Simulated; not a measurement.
## Na4NbAlSi3O12, one structure, two calculations

Cell: a Materials Project structure (computed, not necessarily an observed phase), atoms as given.

Space group R3c:H (No. 161); a = 9.0188, c = 21.9558 Å, γ = 120.00°.

| site | Wyckoff | site symmetry | x | y | z |
| --- | --- | --- | --- | --- | --- |
| Na1 | 18b | 1 | 0.3019 | 0.3431 | 0.5803 |
| Na7 | 6a | 3. | 0.0000 | 0.0000 | 0.4944 |
| Al | 6a | 3. | 0.0000 | 0.0000 | 0.3533 |
| Nb | 6a | 3. | 0.0000 | 0.0000 | 0.6457 |
| Si | 18b | 1 | 0.9596 | 0.3408 | 0.5863 |
| O19 | 18b | 1 | 0.1987 | 0.0339 | 0.3112 |
| O25 | 18b | 1 | 0.8001 | 0.9678 | 0.6918 |
| O31 | 18b | 1 | 0.0247 | 0.8406 | 0.4116 |
| O37 | 18b | 1 | 0.9745 | 0.1637 | 0.5877 |

One atom of each set is listed; the run and its k-mesh use a cell of 42 atoms with edges of 8.98, 8.98, 8.98 Å.

First run. The numbers come from a DFT calculation (PBE, plane waves and PAW, scalar-relativistic, 420 eV cutoff, Γ-centred 3×3×3 k-points, Fermi–Dirac smearing 0.02 eV).

| site | V_zz (10²¹ V/m²) | η |
| --- | --- | --- |
| Na1 | -1.21 | 0.43 |
| Na7 | -1.24 | 0.00 |
| Al | 0.63 | 0.00 |
| Nb | 2.69 | 0.00 |
| Si | 2.69 | 0.81 |
| O19 | 7.10 | 0.13 |
| O25 | 5.16 | 0.17 |
| O31 | 6.81 | 0.27 |
| O37 | 5.67 | 0.05 |

Second run. The same atoms and settings, except that the functional is r2SCAN and the cutoff is 500 eV.

Problem. Given the first result, estimate the second.

Solution. 

```tsv
site	V_zz	η	change of V_zz
Na1	-1.26	0.40	-0.05
Na7	-1.25	0.00	-0.01
Al	0.61	0.00	-0.02
Nb	2.62	0.00	-0.07
Si	2.77	0.80	+0.08
O19	6.90	0.14	-0.20
O25	5.14	0.17	-0.02
O31	6.75	0.30	-0.06
O37	5.67	0.07	0.00
```

The largest change of V_zz is on O19, from 7.10 to 6.90. In per cent, |V_zz| changes by +1 to +4 on Na, -3 on Al, -3 on Nb, +3 on Si, -3 to 0 on O (all sites that start above 0.5).

Without spin–orbit coupling (the program notes it for Nb) the gradients can shift by some per cent, and by up to a factor of two, as the program warns.
For the first run: The largest force is 0.5 eV/Å, so the atoms aren't at the calculated equilibrium and relaxing them would move these values.
For the second run: At this cell the r2SCAN pressure is -7 GPa, so with r2SCAN the cell would shrink if it were relaxed. The entry's cell may itself be off. The largest force is 0.5 eV/Å, so the atoms aren't at the calculated equilibrium and relaxing them would move these values. With these PAW files V_zz is typically within 2 to 3 % of all-electron values, but misses above 10 % occur on Al.

Of two timed runs behind this (inputs of 42 atoms), the shorter took 99 s of wall time and the longer 2.2 min, on one thread of Intel Xeon Platinum 8488C (Sapphire Rapids). Launch command: `dft run input.yaml --threads 1 --pin off --max-ram 2560MiB --backend cpu --events-out ev --progress --plain --runs-dir out`. The hosts were shared with other jobs. The program was a development build.
